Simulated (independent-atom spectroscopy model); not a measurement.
Angle-resolved photoemission from 2.2 nm Au on SrTiO₃

Simulated: angle-resolved photoelectron peak ratio of a uniform film on a substrate, with effective attenuation lengths from TPP-2M inelastic mean free paths (nominal band gaps) corrected for elastic scattering by the single-scattering albedo, Dirac-Hartree-Slater cross sections, magic-angle geometry in the dipole approximation. Angles are from the surface normal. Film Au (18.81 g/cm³) on SrTiO₃ (5.12 g/cm³), photon energy 1486.7 eV, peaks Au 4d5/2 (film) and O 1s (substrate).

Attenuation lengths: 1.05 nm for the film peak in the film, 0.913 nm for the substrate peak in the film and 1.58 nm in the substrate.

The ratio is R = R∞·[1 − exp(−d/(L_f cos θ))]/exp(−d/(L_s cos θ)), with L_f and L_s the first two lengths and R∞ = 3.063 the ratio of the bulk signals, which holds the third.

| emission angle (°) | film/substrate ratio |
| --- | --- |
| 0 | 29.9 |
| 10 | 31.1 |
| 20 | 35.5 |
| 30 | 45.0 |
| 40 | 66.4 |
| 45 | 87.5 |
| 50 | 125 |
| 55 | 199 |
